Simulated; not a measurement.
Task: CdTe (rock salt, Fm-3m) is relaxed with the unnamed program at the r²SCAN level (PAW). What lattice parameters of the conventional cell result?

Result: a = 6.083 Å.

Task: Is it a metal or does it have a gap at this level?

Result: No gap at this level.

This is a known high-pressure phase of the composition, computed here at zero pressure and temperature. The cell was relaxed with r²SCAN under the symmetry of its start; whether a distortion lowers the energy is not shown. Scalar-relativistic: spin–orbit coupling is off unless named, which matters more the heavier the elements.

Potentials: the later of the program's two PAW sets.
